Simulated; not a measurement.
A run. Input:

Input:
```yaml
crystal:
  lattice:
    - [-2.1373164523, 2.1373164523, 5.6688004734]
    - [2.1373164523, -2.1373164523, 5.6688004734]
    - [2.1373164523, 2.1373164523, -5.6688004734]
  atoms:
    - { symbol: Na, position: [0.0, 0.0, 0.0] }
    - { symbol: Ga, position: [0.75, 0.25, 0.5] }
    - { symbol: Ga, position: [0.25, 0.75, 0.5] }
    - { symbol: Ga, position: [0.3893622978, 0.3893622978, 0.0] }
    - { symbol: Ga, position: [0.6106377022, 0.6106377022, 0.0] }
kpoints:
  mp_grid: { grid: [13, 13, 13] }
hamiltonian:
  xc: pbe
  pseudopotentials: { kind: paw }
scf:
  occupations: { method: fermi_dirac, width: 0.1 }
phonons:
  method: dfpt
  response_accuracy: low
  eigenvectors: true
  rigid_motions: translations
```

Output (shortened):

```
Pseudopotential: Na, paw, valence charge 9
Pseudopotential: Ga, paw, valence charge 13
Functional definition: PBE
Crystal: 5 atoms, lattice volume = 103.583 Å³
Basis set: ecut = 420 eV, 2019 PW (Γ), exchange–correlation on 90×90×90 points (8 copies of the dense FFT grid, shifted against one another)
Bands: 37, of which v1, the nominal top of the filled ones, is band 31 counted from 1 (30 counted from 0)
Symmetry: 16 space group operations
k-points: 343 of 2197 (irreducible under 4 space group operations, time reversal used)
SCF iter   1: F=—  HF=-16619.252531 eV  |F-HF|=—  |Δ(HF+E_count)|=         —  Δρ=2.32e-3  dr2=2.71e-2  ethr=1.77e-3  ⟨swp⟩=5.9  Hψ=47637  notcnv=0
preconditioner: auto → Kerker (q_TF=auto, 2.498 Å⁻¹)
SCF iter   2: F=—  HF=-16619.246671 eV  |F-HF|=—  |Δ(HF+E_count)|=   5.86e-3  Δρ=1.63e-3  dr2=1.37e-2  ethr=4.44e-5  ⟨swp⟩=1.0  Hψ=15439  notcnv=0
SCF iter   3: F=—  HF=-16619.244706 eV  |F-HF|=—  |Δ(HF+E_count)|=   1.97e-3  Δρ=1.28e-3  dr2=2.27e-3  ethr=2.25e-5  ⟨swp⟩=2.0  Hψ=21752  notcnv=0  defer=1
SCF iter   4: F=—  HF=-16619.243356 eV  |F-HF|=—  |Δ(HF+E_count)|=   1.35e-3  Δρ=4.76e-4  dr2=3.78e-4  ethr=3.73e-6  ⟨swp⟩=2.0  Hψ=21750  notcnv=0  defer=1
SCF iter   5: F=—  HF=-16619.243280 eV  |F-HF|=—  |Δ(HF+E_count)|=   7.66e-5  Δρ=2.14e-4  dr2=1.08e-4  ethr=6.19e-7  ⟨swp⟩=2.0  Hψ=21124  notcnv=0  defer=1
SCF iter   6: F=—  HF=-16619.243262 eV  |F-HF|=—  |Δ(HF+E_count)|=   1.73e-5  Δρ=1.56e-4  dr2=3.15e-5  ethr=1.76e-7  ⟨swp⟩=2.0  Hψ=23115  notcnv=0  defer=1
SCF iter   7: F=—  HF=-16619.243243 eV  |F-HF|=—  |Δ(HF+E_count)|=   1.97e-5  Δρ=8.42e-5  dr2=6.90e-6  ethr=5.17e-8  ⟨swp⟩=2.0  Hψ=22779  notcnv=0  defer=1
SCF iter   8: F=—  HF=-16619.243240 eV  |F-HF|=—  |Δ(HF+E_count)|=   2.94e-6  Δρ=3.04e-5  dr2=8.61e-7  ethr=1.13e-8  ⟨swp⟩=2.0  Hψ=21737  notcnv=0  defer=1
SCF iter  14: F=-16619.243220 eV  HF=-16619.243220 eV  |F-HF|=3.64e-12  |Δ(HF+E_count)|=  7.28e-12  Δρ=4.02e-8  dr2=2.27e-12  ethr=1.00e-12  ⟨swp⟩=5.6  Hψ=55658  notcnv=0
SCF 1 converged in 14 iterations: F = -16619.243220 eV  dr2 = 2.27e-12
DFPT response loops at Γ: preconditioner auto → Kerker (q_TF=auto, 2.498 Å⁻¹) (partly filled bands, converged f_vac=0.002) …
SCF converged after 14 iterations
Free energy (F): -16619.243220 eV
Harris-Foulkes:  -16619.243220 eV  (|F-HF|=3.64e-12)
Internal energy: -16619.202644 eV  (E = F + TS)
E sigma→0 (E₀):  -16619.222932 eV
Entropy (-TS):   -0.040576 eV (-8.115 meV/atom)
Fermi energy:    7.625527 eV
--- Per-component energies (eV) ---
  E_band       = -431.979376
  E_kinetic    = 581.619332
  E_local      = -9213.372803  (includes V_loc(G=0)·N_el)
  E_nonlocal   = 1805.341763
  E_hartree    = 4172.786456
  E_xc         = -316.238740
  E_vxc        = -282.787086  (∫ρ·V_xc dr)
  E_paw        = -8208.750353  (= ΣΔE_a)
  E_vpaw       = -1668.353053  (= ΣTr[D̂ρ^β])
  E_aug_tail   = -0.000448  (compensation charges beyond the density's cutoff)
  E_ewald      = -5440.587852
  E_smearing   = -0.040576  (= −TS)
  E_closure    =  0.000000  (closes the sum)
  Σ components = -16619.243220   (vs F -16619.243220, Δ=0.00e0)
  [band-id]    e_kinetic+e_local+e_nonlocal+2·e_hartree+e_vxc+e_vpaw+e_augmentation_tail = -431.979382   (vs E_band -431.979376, Δ=-5.60e-6)
--- Band table (eV; the first three rows and the last of 343) ---
  k-point 0: bands = ["-44.9216", "-16.8456", "-16.8385", "-16.8385", "-7.3837", "-7.3744", "-7.3681", "-7.3681", "-7.3155", "-7.2357", "-7.2093", "-7.2039", "-7.2039", "-7.0927", "-7.0879", "-7.0483", "-6.9934", "-6.9922", "-6.9914", "-6.9914", "-6.9721", …
  k-point 1: bands = ["-44.9216", "-16.8455", "-16.8388", "-16.8387", "-7.3842", "-7.3701", "-7.3652", "-7.3564", "-7.3138", "-7.2393", "-7.2312", "-7.2017", "-7.1785", "-7.0925", "-7.0892", "-7.0495", "-7.0090", "-6.9962", "-6.9961", "-6.9854", "-6.9793", …
  k-point 2: bands = ["-44.9216", "-16.8454", "-16.8396", "-16.8395", "-7.3839", "-7.3576", "-7.3509", "-7.3336", "-7.3095", "-7.2507", "-7.2493", "-7.1987", "-7.1496", "-7.0926", "-7.0900", "-7.0552", "-7.0535", "-7.0085", "-6.9956", "-6.9847", "-6.9770", …
  k-point 342: bands = ["-44.9216", "-16.8458", "-16.8388", "-16.8385", "-7.4046", "-7.3656", "-7.3084", "-7.3083", "-7.2892", "-7.2876", "-7.2432", "-7.2265", "-7.2204", "-7.1746", "-7.1180", "-7.0296", "-7.0133", "-7.0077", "-6.9903", "-6.9837", "-6.9723", …
--- Phonons (Γ-DFPT): 6 representative perturbations + reference, on 343 of 2197 k-points (Σ response iterations 19) ---
  ASR residual: 4.056e-4 → 0.000e0 eV/Å²; symmetrization residual: 5.947e-5 eV/Å²
  ASR residual per site (eV/Å²): 4.06e-4 1.33e-4 1.33e-4 1.10e-4 1.10e-4
  Γ frequencies (cm⁻¹): 0.00 0.00 0.00 53.67 53.67 107.18 109.79 117.43 117.43 152.76 152.76 166.62 166.62 169.87 232.62
  non-analytic LO–TO correction: not included (Born effective charges unavailable; polar crystals: no LO–TO splitting at Γ)
```

Cost: very roughly 17 core-minutes on shared cores.

Space group I4/mmm. The workflow started from a Materials Project entry (that database holds measured and hypothetical structures alike); the Crystallography Open Database files this formula in space group No. 139, but the cells were not matched. Whether it is the stable phase at ambient conditions was not checked. The cell was relaxed with PBE under the symmetry of its start; of distortions, only those at the zone centre were tested. As this level gives no gap, phonon frequencies hold no LO–TO term and depend on the k-mesh and smearing (Fermi–Dirac, 0.1 eV here). Scalar-relativistic: spin–orbit coupling is off unless named, which matters more the heavier the elements.

Potentials: the later of the program's two PAW sets.

The program is a plane-wave DFT code.
